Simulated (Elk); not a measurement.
An Elk run on TlSn with settings drawn from a wide range, so not all are converged; totals and levels move with the basis, and no second program has checked them. Level of theory: Elk 11.2.3 with local patches, DFT, LDA (von Barth-Hedin), all-electron APW+lo, Dirac cores, scalar-relativistic bands. Elk's input is in atomic units.

Command: `OMP_NUM_THREADS=1 elk` The run took about 51 s on 1 thread of a shared machine.

```
tasks
  0
  110
  115
  21

xctype
  5

rgkmax
  7

gmaxvr
  12

lmaxapw
  8

lmaxo
  8

lmaxi
  3

nrmtscf
  2

nempty
  12

epspot
  1e-06

epsengy
  0.0001

maxscl
  60

swidth
  0.001

stype
  1

lradstp
  4

mixtype
  1

hmaxvr
  4

nxlo
  2

tforce
  .true.

sppath
  './'

avec
  6.83084946011 0.00000000000 0.00000000000
  0.00000000000 6.83084946011 0.00000000000
  0.00000000000 0.00000000000 8.26755179524

atoms
  2
  'Tl.in'
  1
  0.000000000000 0.000000000000 0.000000000000   0.000 0.000 0.000
  'Sn.in'
  1
  0.500000000000 0.500000000000 0.500000000000   0.000 0.000 0.000

ngridk
  7 7 6

plot1d
  9 30
  0.0000000000 0.0000000000 0.0000000000
  0.0000000000 0.5000000000 0.0000000000
  0.5000000000 0.5000000000 0.0000000000
  0.0000000000 0.0000000000 0.0000000000
  0.0000000000 0.0000000000 0.5000000000
  0.0000000000 0.5000000000 0.5000000000
  0.5000000000 0.5000000000 0.5000000000
  0.0000000000 0.0000000000 0.5000000000
  0.0000000000 0.5000000000 0.0000000000
```

Muffin-tin radii in the species files: Sn 2.21, Tl 2.38 bohr.

The geometry is COD entry 1539744, unchecked; take it as a test cell.

No spin–orbit coupling, which matters for the heavy atoms here.

Task: What does the run give?

Result: It converged; total energy -26453.3570 Ha, charge error 0.0011 e; sphere charges Tl1 78.60, Sn2 47.09 e; gap none; Tl1 core levels 1s 85420.3, 2s 15194.5, 2p1/2 14587.6, 2p3/2 12523.7, 3s 3623.1, 3p1/2 3349.2, 3p3/2 2890.5, 3d3/2 2437.7, 3d5/2 2339.7, 4s 804.8, 4p1/2 686.9, 4p3/2 575.1, 4d3/2 382.5, 4d5/2 361.7, 4f5/2 112.7, 4f7/2 108.1, 5s 126.8 eV below the Fermi level; 22 SCF iterations.
